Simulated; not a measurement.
Geometry optimisation: input, command and trajectory.

```yaml
crystal:
  lattice:
    - [0.0, 3.2075672524, 3.2075672524]
    - [3.2075672524, 0.0, 3.2075672524]
    - [3.2075672524, 3.2075672524, 0.0]
  atoms:
    - { symbol: Ir, position: [0.0, 0.0, 0.0] }
    - { symbol: Pt, position: [0.5, 0.5, 0.5] }
    - { symbol: Pt, position: [0.25, 0.25, 0.25] }
    - { symbol: Pt, position: [0.75, 0.75, 0.75] }
basis:
  ecutwfc: 420
kpoints:
  mp_grid: { grid: [6, 6, 6] }
hamiltonian:
  xc: pbe
scf:
  occupations: { method: gaussian, width: 0.1 }
  lower_state_search: "off"
output:
  forces: true
  stress: true
  eigenvalues: true
relax:
  adjacent_minimum: "off"
  f_tol: 0.04
  max_steps: 70
  cell: { stress_tol: 0.4 }
```

```bash
dft run input.yaml --threads 1 --pin off --max-ram 2560MiB --backend cpu --events-out ev --progress --plain --runs-dir out
```

These are results of DFT PBE, scalar-relativistic, plane waves, PAW, not measurements.

Of 5 frames 5 are shown, positions in Å and forces in eV/Å; the SCF threshold varies from step to step. Steps run on the plane waves of an earlier cell, with a Pulay correction in the pressure. The basis is chosen afresh for the last frame, the zero of the energies, and at times for earlier ones too; energy and pressure step there, also at an unchanged geometry. The mark taken_back stands on steps that the optimiser undid.

```xyz
4
Lattice="0.0000 3.2076 3.2076 3.2076 0.0000 3.2076 3.2076 3.2076 0.0000" Properties=species:S:1:pos:R:3:forces:R:3 pbc="T T T" step=1 free_energy_over_end_meV_per_atom=33.97 pressure_GPa=-11.92
Ir    0.0000    0.0000    0.0000    0.0000    0.0000    0.0000
Pt    3.2076    3.2076    3.2076    0.0000    0.0000    0.0000
Pt    1.6038    1.6038    1.6038    0.0000    0.0000    0.0000
Pt    4.8114    4.8114    4.8114    0.0000    0.0000    0.0000
4
Lattice="0.0000 3.0512 3.0512 3.0512 0.0000 3.0512 3.0512 3.0512 0.0000" Properties=species:S:1:pos:R:3:forces:R:3 pbc="T T T" step=2 free_energy_over_end_meV_per_atom=125.35 pressure_GPa=31.24 taken_back
Ir    0.0000    0.0000    0.0000    0.0000    0.0000    0.0000
Pt    3.0512    3.0512    3.0512    0.0000    0.0000    0.0000
Pt    1.5256    1.5256    1.5256    0.0000    0.0000    0.0000
Pt    4.5768    4.5768    4.5768    0.0000    0.0000    0.0000
4
Lattice="0.0000 3.1612 3.1612 3.1612 0.0000 3.1612 3.1612 3.1612 0.0000" Properties=species:S:1:pos:R:3:forces:R:3 pbc="T T T" step=3 free_energy_over_end_meV_per_atom=0.90 pressure_GPa=-2.53
Ir    0.0000    0.0000    0.0000    0.0000    0.0000    0.0000
Pt    3.1612    3.1612    3.1612    0.0000    0.0000    0.0000
Pt    1.5806    1.5806    1.5806    0.0000    0.0000    0.0000
Pt    4.7418    4.7418    4.7418    0.0000    0.0000    0.0000
4
Lattice="0.0000 3.1491 3.1491 3.1491 0.0000 3.1491 3.1491 3.1491 0.0000" Properties=species:S:1:pos:R:3:forces:R:3 pbc="T T T" step=4 free_energy_over_end_meV_per_atom=-0.44 pressure_GPa=0.32
Ir    0.0000    0.0000    0.0000    0.0000    0.0000    0.0000
Pt    3.1491    3.1491    3.1491    0.0000    0.0000    0.0000
Pt    1.5746    1.5746    1.5746    0.0000    0.0000    0.0000
Pt    4.7237    4.7237    4.7237    0.0000    0.0000    0.0000
4
Lattice="0.0000 3.1491 3.1491 3.1491 0.0000 3.1491 3.1491 3.1491 0.0000" Properties=species:S:1:pos:R:3:forces:R:3 pbc="T T T" step=5 free_energy_over_end_meV_per_atom=0.00 pressure_GPa=0.35
Ir    0.0000    0.0000    0.0000    0.0000    0.0000    0.0000
Pt    3.1491    3.1491    3.1491    0.0000    0.0000    0.0000
Pt    1.5746    1.5746    1.5746    0.0000    0.0000    0.0000
Pt    4.7237    4.7237    4.7237    0.0000    0.0000    0.0000
```

The start puts this composition into another compound's structure type, which needn't suit it. At the end the space group is Fm-3m (tolerance 0.05 Å).

It took 15 s on 1 thread of Arm Neoverse V1, on a shared host, peak memory 0.36 GiB.

The k mesh is coarse. Spin–orbit coupling is left out, which can shift energies with elements as heavy as these.